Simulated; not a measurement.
# CsCl: computed property card

CsCl:
```xyz
2
Lattice="0.0000 3.5031 3.5031 3.5031 0.0000 3.5031 3.5031 3.5031 0.0000" Properties=species:S:1:pos:R:3 pbc="T T T"
Cs     0.0000     0.0000     0.0000
Cl     3.5031     3.5031     3.5031
```

Space group Fm-3m (No. 225), rock salt; conventional cell a = b = c = 7.006 Å, α = β = γ = 90.00°.

Method: DFT-r²SCAN with PAW potentials. Structure relaxed to zero pressure with the same functional. Other levels are named where they apply.

Cell and energy:

| Item | Result |
|---|---|
| Volume per atom | 42.99 Å³ |
| Density | 3.25 g/cm³ |
| Formation energy from the elements (no fitted shifts) | -2.19 eV/atom |

Electronic structure:

| Item | Value |
|---|---|
| Band gap | 5.48 eV (smallest direct gap 5.51 eV) |
| Valence-band maximum | at X |
| Conduction-band minimum | at Γ |
| Electron effective mass | 0.42 mₑ (isotropic) |
| Electron effective mass with spin–orbit coupling | 0.42 mₑ (isotropic) |
| Hole effective mass with spin–orbit coupling | 1.4, 1.4, 11 mₑ (principal values) |
| HSE06 gap on the r²SCAN cell | 6.17 eV |
| Gap with spin–orbit coupling | 5.41 eV |

Mechanics:

| Quantity | Value |
|---|---|
| Bulk modulus (Birch–Murnaghan fit) | 14.3 GPa |
| Pressure derivative B′ | 5.2 |

Charges:

| Property | Result |
|---|---|
| Bader charges | Cs +0.86, Cl -0.86 e |

The first step of the workflow began from a Materials Project structure, measured or hypothetical; the Crystallography Open Database files this formula in space group No. 225, but the cells were not matched. It is not the phase usual at ambient conditions (space group No. 221). The cell was relaxed with r²SCAN under the symmetry of its start; its stability against distortions is not shown here. The references are the lowest solids computed at this level, not always the standard phases (solids in place of the gases). Spin–orbit coupling is left out wherever it is not named.

Potentials: the earlier of the program's two PAW sets.
